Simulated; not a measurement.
Cu₃Pt:
```cif
data_Cu3Pt
_chemical_formula_sum 'Cu3 Pt1'
_space_group_name_H-M_alt 'Pm-3m'
_space_group_IT_number 221
_space_group_name_Hall '-P 4 2 3'
_cell_length_a 3.72823
_cell_length_b 3.72823
_cell_length_c 3.72823
_cell_angle_alpha 90.000
_cell_angle_beta 90.000
_cell_angle_gamma 90.000
loop_
_atom_site_label
_atom_site_type_symbol
_atom_site_symmetry_multiplicity
_atom_site_Wyckoff_symbol
_atom_site_fract_x
_atom_site_fract_y
_atom_site_fract_z
_atom_site_occupancy
Cu1 Cu 3 c 0.00000 0.50000 0.50000 1
Pt1 Pt 1 a 0.00000 0.00000 0.00000 1
```

Relaxed with PBE.

Problem. Decompose the optical modes at the zone centre into irreducible representations, and say which are infrared and Raman allowed.

Solution. Point group m-3m: Γ_opt = 2T1u + T2u. Infrared: T1u. Raman: none.

Problem. Assign frequencies (DFPT, PBE in a plane-wave PAW code).

Solution. T1u 133, T2u 172, T1u 222 cm⁻¹.

The workflow started from a Materials Project entry (that database holds measured and hypothetical structures alike); the Crystallography Open Database files this formula in space group No. 221, but the cells were not matched. Whether it is the stable phase at ambient conditions was not checked. Symmetry was held in the PBE relaxation; of distortions, only those at the zone centre were tested. No spin polarisation was allowed. As this level gives no gap, phonon frequencies hold no LO–TO term and depend on the k-mesh and smearing (Fermi–Dirac, 0.1 eV here). Spin–orbit coupling is left out wherever it is not named.

Potentials: the later of the program's two PAW sets.
